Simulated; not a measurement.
Input:

Li₂Se:
```
Li2Se
1.0
    0.00000     2.98458     2.98458
    2.98458     0.00000     2.98458
    2.98458     2.98458     0.00000
Li Se
2 1
Direct
  0.25000   0.25000   0.25000
  0.75000   0.75000   0.75000
  0.00000   0.00000   0.00000
```

This is the HSE06-relaxed structure.

**Question.** All from HSE06 in a plane-wave PAW code, unless another level is named. Predict the Bader charges.

**Answer.** Li +0.87, Se -1.74 e.

Space group Fm-3m (anti-fluorite). The cell was relaxed with HSE06 under the symmetry of its start.

Potentials: the later of the program's two PAW sets.
